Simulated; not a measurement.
SrHfN2:
```
SrHfN2
1.0
    6.38617     0.00000     0.00000
    0.00000     7.89353     0.00000
    0.00000     0.00000     5.75227
Sr Hf N
4 4 8
Direct
  0.58285   0.87927   0.97669
  0.41715   0.12073   0.47669
  0.91715   0.37927   0.47669
  0.08285   0.62073   0.97669
  0.06477   0.12631   0.99539
  0.93523   0.87369   0.49539
  0.43523   0.62631   0.49539
  0.56477   0.37369   0.99539
  0.61934   0.83734   0.42874
  0.38066   0.16266   0.92874
  0.88066   0.33734   0.92874
  0.11934   0.66266   0.42874
  0.54547   0.40842   0.34520
  0.45453   0.59158   0.84520
  0.95453   0.90842   0.84520
  0.04547   0.09158   0.34520
```

Relaxed with r²SCAN.

### Question
Give charges and volumes of the independent atoms from Bader basins, r²SCAN (plane waves, PAW).

### Answer


```csv
atom,Bader charge (e),Bader volume (Å³)
Sr1,+1.48,19.0
Hf5,+2.26,13.4
N9,-1.89,20.6
N13,-1.85,19.6
```

Space group Pna2_1. The start of the workflow was typed in or built on a structure type; neither database checked (COD, Materials Project) lists it. Whether it is the stable phase at ambient conditions was not checked. The r²SCAN relaxation kept the symmetry of its start; whether a distortion lowers the energy is not shown. The run is not spin-polarised. Scalar-relativistic: spin–orbit coupling is off unless named, which matters more the heavier the elements.

Potentials: the earlier of the program's two PAW sets. The files were generated under PBE; for other functionals the program regenerates the frozen cores, and for LDA and PBEsol the local potential too.
